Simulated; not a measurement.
The relaxed structure here is a generated cell of ZnSnN2: the first start was made by a random draw of sites in a space group, and the end was not matched to a known phase here, so it may be hypothetical.

One stationary structure of ZnSnN2. Space group I4₁/amd (No. 141). Computed with r2SCAN (plane waves to 500 eV, PAW, scalar-relativistic).

Space group I4₁/amd, origin choice 1 (No. 141); a = b = 4.3342 Å, c = 12.6605 Å, α = β = γ = 90.00°

```
atom  site  symmetry       x       y       z
----  ----  --------  ------  ------  ------
N       8d     .2/m.  0.2500  0.0000  0.3750
Sn      4a      -4m2  0.0000  0.0000  0.0000
Zn      4b      -4m2  0.0000  0.0000  0.5000
```
(The calculation used a cell of 8 atoms; values per cell refer to that cell.)

For ZnSnN2, the volume per atom comes out as 14.86 Å³ and the density is 5.92 g/cm³. The band gap comes out as zero (metallic), the density of states at the Fermi level is about 0.27 states/eV/atom (0.05 eV Fermi–Dirac broadening, 15×15×15 k-mesh) and the shortest distances comes out as N–Zn 1.92 Å; N–N 2.17 Å; N–Sn 2.89 Å; Sn–Zn 3.06 Å. The k-mesh is 15×15×15.

Band energies at high-symmetry points (eV from the Fermi level; labels of this space group; no spin-orbit coupling), from −5 eV up to 3.8 eV:

| point | energies |
|---|---|
| Γ | -4.30 -4.23 -4.23 -2.74 -1.23 -0.51 -0.27 -0.27 -0.21 -0.15 1.69 1.69 |
| X | -4.30 -4.30 -4.30 -4.30 -1.80 -1.80 -0.64 -0.64 -0.59 -0.59 -0.27 -0.27 2.49 2.49 2.86 2.86 |
| P | -4.96 -4.96 -3.25 -3.25 -2.60 -2.60 -0.59 -0.59 -0.38 -0.38 -0.11 -0.11 2.39 2.39 2.88 2.88 |
| N | -4.08 -2.82 -2.65 -2.32 -2.00 -1.78 -1.09 -0.33 -0.25 0.01 1.08 2.02 3.56 |
| M | -4.65 -4.65 -3.18 -3.18 -2.76 -2.76 -1.60 -1.60 -0.18 -0.18 2.31 2.31 3.36 3.36 3.51 3.51 |
| S | -4.10 -3.07 -2.33 -2.31 -2.31 -1.63 -0.87 -0.56 -0.46 0.44 0.98 1.64 3.44 |
| S0 | -4.10 -3.07 -2.33 -2.31 -2.31 -1.63 -0.87 -0.56 -0.46 0.44 0.98 1.64 3.44 |
| R | -4.30 -4.30 -4.10 -4.10 -1.93 -1.93 -1.18 -1.18 -0.50 -0.50 0.29 0.29 2.51 2.51 2.86 2.86 |

The calculation was run without spin polarisation, so it does not show whether a magnetic state lies lower.

The run could not lose the symmetry of its start, so the end can be a saddle point.

All atoms sit on sites fixed by symmetry, so only the cell could relax.
